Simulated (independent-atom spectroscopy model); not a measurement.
## Simulated characterisation of CsHS

Density 3.485 g/cm³ (from a DFT-relaxed cell); formula mass 166 g/mol; mass fractions Cs 80.1 %, H 0.6 %, S 19.3 %.

**Electron-excited X-ray lines.** Simulated for a thin foil from relativistic binary-encounter-Bethe cross sections with tabulated yields, Coster-Kronig feeding and branching; no absorption or detector response. Only a fixed set of main lines is modelled (Kα, Kβ; from Sc Lℓ, Lη, Lα, Lβ1-4,6,15, Lγ1-3; from Gd Mα and Mβ, which are rough), and Siegbahn partners within 80 eV are merged at their weighted mean. Lines under 0.5 % are left out.

Conditions: 120 keV beam, spectrum up to 20 keV.

```
energy (keV)  assignment  relative intensity
       2.307     S Kα1,2               100.0
       2.464     S Kβ1,3                 6.2
       3.795       Cs Lℓ                 3.7
       4.142       Cs Lη                 1.2
       4.285    Cs Lα1,2                95.8
       4.620      Cs Lβ1                42.6
       4.690    Cs Lβ3,4                16.9
       4.781      Cs Lβ6                0.81
       4.935   Cs Lβ2,15                14.6
       5.281      Cs Lγ1                 6.6
       5.549    Cs Lγ2,3                 3.8
```

**Photon attenuation.** Calculated by the mixture rule from the Elam, Ravel and Sieber tables (narrow beam).

| hν (keV) | μ/ρ (cm²/g) | half-value layer (mm) | photo (%) | coherent (%) | incoherent (%) |
| --- | --- | --- | --- | --- | --- |
| 10 | 153.3 | 0.0130 | 98.4 | 1.6 | 0.0 |
| 15 | 51.89 | 0.0383 | 96.7 | 3.1 | 0.2 |
| 15.2 | 50.06 | 0.0397 | 96.7 | 3.2 | 0.2 |
| 17.48 | 34.32 | 0.0580 | 95.8 | 3.9 | 0.3 |
| 122.1 | 1.049 | 1.90 | 82.9 | 6.3 | 10.8 |
| 140.5 | 0.7448 | 2.67 | 78.3 | 6.9 | 14.8 |
| 181 | 0.4202 | 4.73 | 67.5 | 7.7 | 24.8 |
| 300 | 0.1715 | 11.6 | 40.1 | 7.4 | 52.5 |
| 441 | 0.1092 | 18.2 | 22.6 | 5.5 | 71.9 |
| 511 | 0.09560 | 20.8 | 17.8 | 4.7 | 77.5 |

**Electron mean free paths.** Computed with TPP-2M (inelastic) and free-atom Dirac partial waves (elastic, transport); the effective attenuation length for overlayers is L = λ(1 − 0.738 ω) with albedo ω = λ/(λ + λ_tr). The TPP-2M gap parameter is set to 0, which shortens the paths if the solid is an insulator. Both formulas are extrapolated above 2 keV.

TPP-2M valence count per formula unit: 8; free-electron plasmon energy 11.8 eV.

| energy (eV) | inelastic λ (nm) | elastic (nm) | transport (nm) | albedo | attenuation length (nm) |
| --- | --- | --- | --- | --- | --- |
| 340 | 1.21 | 0.910 | 3.47 | 0.259 | 0.980 |
| 700 | 2.04 | 1.30 | 6.78 | 0.232 | 1.69 |
| 1000 | 2.68 | 1.58 | 10.1 | 0.210 | 2.27 |
| 1200 | 3.10 | 1.75 | 12.7 | 0.197 | 2.65 |
| 1400 | 3.50 | 1.91 | 15.3 | 0.186 | 3.02 |
| 2000 | 4.65 | 2.36 | 24.1 | 0.162 | 4.10 |
| 6130 | 11.8 | 4.77 | 118 | 0.091 | 11.0 |
| 10000 | 17.8 | 6.62 | 246 | 0.068 | 16.9 |
